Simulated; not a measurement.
A starting guess for Re:

```yaml
crystal:
  lattice:
    - [0.00000, 1.94442, 1.94442]
    - [1.94442, 0.00000, 1.94442]
    - [1.94442, 1.94442, 0.00000]
  atoms:
    - { symbol: Re, position: [0.00000, 0.00000, 0.00000] }
```

Q: What pressure does the unnamed program at the r²SCAN level (PAW) find here?

A: 1.3 GPa.

Q: Cell and atoms are relaxed under the start's symmetry. What changes?

A: The volume grows by 0.3 % and the energy changes by 0 meV/atom; space group Fm-3m. Structure at the end of this first relaxation, on a 14×14×14 k-mesh:
```yaml
crystal:
  lattice:
    - [0.00000, 1.94657, 1.94657]
    - [1.94657, 0.00000, 1.94657]
    - [1.94657, 1.94657, 0.00000]
  atoms:
    - { symbol: Re, position: [0.00000, 0.00000, 0.00000] }
```

The cell is a constructed one: a structure type filled with these elements; the Crystallography Open Database files this formula in space group No. 225, but the cells were not matched. It is not the phase usual at ambient conditions (space group No. 194). The cell was relaxed with r²SCAN under the symmetry of its start; its stability against distortions is not shown here. The run is not spin-polarised. Spin–orbit coupling is left out wherever it is not named.

Potentials: the later of the program's two PAW sets.
